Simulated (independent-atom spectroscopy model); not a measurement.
# X-ray reflectivity of IrO₂ / CdTe / SrTiO₃

Simulated: specular X-ray reflectivity by Parratt recursion with Névot-Croce roughness and Henke factors; no beam divergence or background; θ is the grazing angle of incidence, not 2θ. Photon energy 6930.3 eV; layers from the top.

| layer | density (g/cm³) | thickness (nm) | roughness of its top (nm) |
| --- | --- | --- | --- |
| IrO₂ | 10.25 | 27.2 | 0.71 |
| CdTe | 5.63 | 29.9 | 0.17 |
| SrTiO₃ | 5.12 | substrate | 0.42 |

(θ (°), log₁₀ R): (0.070, -0.01), (0.090, -0.02), (0.110, -0.02), (0.130, -0.02), (0.150, -0.03), (0.170, -0.03), (0.190, -0.04), (0.210, -0.04), (0.230, -0.05), (0.250, -0.05), (0.270, -0.06), (0.290, -0.07), (0.310, -0.07), (0.330, -0.08), (0.350, -0.09), (0.370, -0.10), (0.390, -0.12), (0.410, -0.14), (0.430, -0.17), (0.450, -0.21), (0.470, -0.29), (0.490, -0.46), (0.510, -0.72), (0.530, -0.84), (0.550, -0.86), (0.570, -1.00), (0.590, -1.27), (0.610, -1.52), (0.630, -1.51), (0.650, -1.40), (0.670, -1.39), (0.690, -1.52), (0.710, -1.77), (0.730, -2.05), (0.750, -2.16), (0.770, -2.03), (0.790, -1.89), (0.810, -1.85), (0.830, -1.94), (0.850, -2.15), (0.870, -2.46), (0.890, -2.70), (0.910, -2.66), (0.930, -2.45), (0.950, -2.30), (0.970, -2.26), (0.990, -2.35), (1.010, -2.57), (1.030, -2.89), (1.050, -3.20)

The reflectivity stays below one half from 0.49° on. Away from its ends the grid shows 3 minima deeper than 0.02 in log₁₀ R, and log₁₀ R is -3.2 at 1.05°.
